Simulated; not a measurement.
SiO$_{2}$ (rutile, space group No. 136) under volume change, HSE06 (plane waves, PAW), shape and atoms relaxed at each volume.

| V (Å³/atom) | E − E(relaxed) (meV/atom) | P (GPa) | gap on the k-mesh (eV) |
|---|---|---|---|
| 7.054 | 72.1 | 36.27 | 8.92 |
| 7.286 | 30.1 | 22.05 | 8.86 |
| 7.519 | 7.0 | 10.04 | 8.29 |
| 7.752 | 0.0 | 0.00 | 7.77 |
| 7.984 | 6.2 | -8.26 | 7.31 |
| 8.217 | 23.2 | -14.86 | 6.90 |
| 8.449 | 48.5 | -19.86 | 6.56 |

**Question.** What does a third-order Birch–Murnaghan fit give for V₀, B₀ and B′?

**Answer.** V₀ = 7.75 Å³/atom, B₀ = 297 GPa, B′ = 5.6.

Space group P4_2/mnm (rutile). This is a known high-pressure phase of the composition, computed here at zero temperature. The HSE06 relaxation kept the symmetry of its start; its stability against distortions is not shown here.

Potentials: the later of the program's two PAW sets.
